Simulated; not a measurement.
According to PBE in a plane-wave PAW code, Nb2SiN in the hexagonal phase (P6_3/mmc; Si on 2d, Nb on 4f, N on 2a) relaxes to a = 3.231 Å, c = 12.211 Å. Si has 6 nearest neighbours from 2.67 Å (trigonal prismatic); N has 6 nearest neighbours from 2.19 Å (octahedral). Against the elements it lies at -0.70 eV/atom, with no fitted shifts.

Electronic character: metallic (no gap). The magnetic state found is non-magnetic (starting moments vanished).

An equation-of-state fit gives a bulk modulus of 209 GPa.

The start of the workflow was typed in or built on a structure type; neither database checked (COD, Materials Project) lists it. Its standing as an ambient phase is unchecked. The PBE relaxation kept the symmetry of its start; whether a distortion lowers the energy is not shown. The workflow began spin-polarised and lost its moments. The references are the lowest solids computed at this level, not always the standard phases (solids in place of the gases). Spin–orbit coupling is left out wherever it is not named.

Potentials: the earlier of the program's two PAW sets.
